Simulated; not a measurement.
# ThAs (PtS-type structure)

The computed numbers are results of LDA, scalar-relativistic (no spin polarisation) in a plane-wave PAW code at 420 eV, 8×8×4 k-mesh, Gaussian smearing of 0.05 eV; PAW files: the program's generated set soft_2.

```
Th As
1.0
     4.17629    0.00000    0.00000
     0.00000    4.17629    0.00000
     0.00000    0.00000    7.66893
Th As
2 2
Direct
  0.00000 0.50000 0.00000
  0.50000 0.00000 0.50000
  0.00000 0.00000 0.25000
  0.00000 0.00000 0.75000
```

This is a trial structure; measured cells of the compound in the Crystallography Open Database are in space group Fm-3m (rock salt).

The cell is relaxed to zero pressure at this level.

Path: Γ–X–M–Γ–Z–R–A–Z | X–R | M–A, with Γ = (0.000, 0.000, 0.000), X = (0.000, 0.500, 0.000), M = (0.500, 0.500, 0.000), Z = (0.000, 0.000, 0.500), R = (0.000, 0.500, 0.500), A = (0.500, 0.500, 0.500) in reciprocal vectors of the calculation's cell.

Task: Is it a metal or an insulator, and if it has a gap, where are the band edges on this path?

Result: A metal: bands cross the Fermi level.

Bands as a text map, energy in eV from the Fermi level (dashes), each leg drawn with the same width:
```
  1.71 |*************   *******************************************   *****
  1.50 |****** *************************************  *********************
  1.29 |**** ****   *  ** *********    *************** *  *********   *****
  1.07 |    ************ **              ********   * *   ************ *   
  0.86 |******  *****   **  ***        **** *  *                **   **    
  0.64 |    * *****  *** ***   **     ****   **      ***  ******   ** *    
  0.43 |     *      ** ** *      ******       *      *  **             *   
  0.21 |   **     **     **     **      *      *    *                   *  
  0.00 |--*-------*--------*---*--------------***------------------------*-
 -0.21 |** *       *    * * ***              *   ***  *                   *
 -0.43 |         *  *      *           *                                 * 
 -0.64 |  *    **      *                  ***             *********    **  
 -0.86 | *   **      *    ***         * **             *             **    
 -1.07 |*   *         *  * *******    ** ***            *       *****      
 -1.29 |*****     **  * *   ******** ****   ****              **   ****    
 -1.50 |    **** *  ** *    * *    ***    ** *  *        ***** ****    **  
 -1.71 |      * *   ***        ****  *           *      *    **    **    * 
 -1.93 |**     *    *  *   *****         *    *  ******   ***        *    *
 -2.14 |  *      * *    *       *     *****     *      *              * ** 
 -2.36 |          *      * *     *      *  *** *      *       *****    *   
 -2.57 |   ********       **       *****      *         ********     ** *  
 -2.79 |******   ** **** ** *******    ******  **    *          *****    * 
 -3.00 |   **    ***    *  *       *   *     ********                     *
 -3.21 |     ****  *     **           *         **        **               
 -3.43 |                 *          **  *     *  *****  **  **           **
 -3.64 |            *   *            *       * **     **      *         *  
 -3.86 |     ******* * *  *        *  ** **** *           ***  ****  ***   
 -4.07 |    *       ***           *     ******               ********      
        Γ      X      M      Γ      Z      R      A      ZX       RM      A
```

A formal count (Th⁴⁺, As³⁻) leaves 1 electron a formula unit beyond the anions' closed shells. It goes into the bands above the anion p states, which fits the metal found.

Spin–orbit coupling, which matters for such heavy elements, is left out. A displaced or strained copy of the relaxed cell lay 2.1 meV/atom lower, so the structure isn't a true minimum at this level, unless the mesh, which matters in a metal, makes it so.

Cost: of two timed runs behind this (LDA single point; inputs of 4 atoms), the shorter needed 21 s of wall time and the longer 30 s, on 4 threads of Arm Neoverse N1. Launch command: `dft run input.yaml --threads 4 --pin off --max-ram 4096MiB --backend cpu --events-out ev --progress --plain --runs-dir out`. The hosts were shared with other jobs. The program was a development build.
